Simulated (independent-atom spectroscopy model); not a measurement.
# X-ray reflectivity of MgF₂ / Ga₂O₃ / Hf / TiN / SrTiO₃

Calculated: specular X-ray reflectivity by Parratt recursion with Névot-Croce roughness and Henke factors; no beam divergence or background; θ is the grazing angle of incidence, not 2θ. Photon energy 8047.8 eV; layers from the top.

| layer | density (g/cm³) | thickness (nm) | roughness of its top (nm) |
| --- | --- | --- | --- |
| MgF₂ | 2.82 | 8.72 | 0.59 |
| Ga₂O₃ | 5.78 | 1.7 | 0.22 |
| Hf | 12.11 | 1.73 | 0.57 |
| TiN | 4.75 | 8.05 | 0.58 |
| SrTiO₃ | 5.12 | substrate | 0.8 |

(θ (°), log₁₀ R): (0.100, 0.00), (0.150, -0.01), (0.200, -0.01), (0.250, -0.03), (0.300, -0.11), (0.350, -0.87), (0.400, -1.32), (0.450, -1.30), (0.500, -1.27), (0.550, -1.35), (0.600, -1.53), (0.650, -1.79), (0.700, -2.12), (0.750, -2.40), (0.800, -2.47), (0.850, -2.42), (0.900, -2.42), (0.950, -2.52), (1.000, -2.73), (1.050, -3.05), (1.100, -3.49), (1.150, -3.86), (1.200, -3.79), (1.250, -3.66), (1.300, -3.67), (1.350, -3.85), (1.400, -4.22), (1.450, -4.87), (1.500, -4.90), (1.550, -4.45), (1.600, -4.25), (1.650, -4.21), (1.700, -4.30), (1.750, -4.48), (1.800, -4.69), (1.850, -4.78), (1.900, -4.72), (1.950, -4.63), (2.000, -4.60), (2.050, -4.64)

The reflectivity stays below one half from 0.35° on. Away from its ends the grid shows 5 minima deeper than 0.02 in log₁₀ R, and log₁₀ R is -4.6 at 2.05°.
